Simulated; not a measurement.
Input:

CdSe (rock salt, Fm-3m), a = b = c = 5.6276 Å, α = β = γ = 90.00°; the cell used has 2 atoms.

This is the PBEsol-relaxed structure.

Problem. All from PBEsol (plane waves, PAW), unless another level is named. Give the electronic character.

Solution. metallic (no gap).

Problem. Give the density of states at the Fermi level.

Solution. 0.18 states/eV per atom (mean over ±0.08 eV).

Problem. Predict the formation energy from the elements (no fitted shifts).

Solution. -46 kJ/mol of atoms.

This is a known high-pressure phase of the composition, computed here at zero pressure and temperature. The cell was relaxed with PBEsol under the symmetry of its start; of distortions, only those at the zone centre were tested. The references are the lowest solids computed at this level, not always the standard phases. Spin–orbit coupling is left out wherever it is not named.

Potentials: the later of the program's two PAW sets.
